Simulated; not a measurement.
AlZnNO in space group P3m1 (No. 156; Al on 1b, Zn on 1c, O on 1b, N on 1c) under volume change, DFT-PBEsol with PAW potentials, shape and atoms relaxed at each volume.

```csv
V (Å³/atom),E − E(relaxed) (meV/atom),P (GPa),gap on the k-mesh (eV)
9.989,56.7,19.94,2.69
10.318,23.8,12.24,2.54
10.647,5.7,5.64,2.39
10.976,0.0,0.00,2.24
11.306,5.1,-4.84,2.10
11.635,19.4,-8.97,1.96
11.964,41.6,-12.51,1.83
```

Question: What does a third-order Birch–Murnaghan fit give for V₀, B₀ and B′?

Answer: V₀ = 10.98 Å³/atom, B₀ = 174 GPa, B′ = 4.2.

Question: How does the gap respond to pressure near equilibrium?

Answer: dE_g/d ln V ≈ -4.8 eV, so dE_g/dP = −(dE_g/d ln V)/B₀ ≈ 28 meV/GPa (for the gap sampled on this mesh).

The start of the workflow was typed in or built on a structure type; neither database checked (COD, Materials Project) lists it. Its standing as an ambient phase is unchecked. The PBEsol relaxation kept the symmetry of its start; whether a distortion lowers the energy is not shown.

Potentials: the earlier of the program's two PAW sets. The files were generated under PBE; for other functionals the program regenerates the frozen cores, and for LDA and PBEsol the local potential too.
